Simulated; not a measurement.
FGe2:
```
FGe2
1.0
    4.06178     0.00000     0.00000
   -2.03089     3.51761     0.00000
    0.00000     0.00000    41.00000
Ge F
4 2
Cartesian
  2.03089   1.17254  18.54915
  0.00000   0.00000  19.27518
  0.00000   0.00000  21.72482
  0.00000   2.34507  22.45085
  2.03089   1.17254  16.81350
  0.00000   2.34507  24.18650
```
The layer is periodic in x and y and isolated along z.

Relaxed with r²SCAN+D4. Special points in fractions of this cell's reciprocal vectors: Γ (0.000, 0.000, 0.000); M (0.500, 0.000, 0.000); K (0.333, 0.333, 0.000).

### Question
List the band energies nearest the valence-band maximum at these points for the unnamed program at the r²SCAN+D4 with spin–orbit coupling level (PAW).

### Answer
In eV from the valence-band maximum; about four levels below and three above (degenerate sets whole), none deeper than 8.9 eV; points with the same levels are listed once.

```
k                    below                above
-  -----------------------  -------------------
Γ    -0.18 -0.18 0.00 0.00  0.37 0.37 0.86 0.86
M  -2.14 -2.14 -1.43 -1.43  1.28 1.28 1.32 1.32
K  -3.28 -3.28 -1.90 -1.90  3.18 3.18 3.18 3.18
```

Space group P-3m1 (diamond (111) sheet of 2 bilayers). The layer was typed in or built on a layer type; whether it exists free-standing was not checked. The cell was relaxed with r²SCAN+D4 under the symmetry of its start; whether a distortion lowers the energy is not shown.

Potentials: the later of the program's two PAW sets.
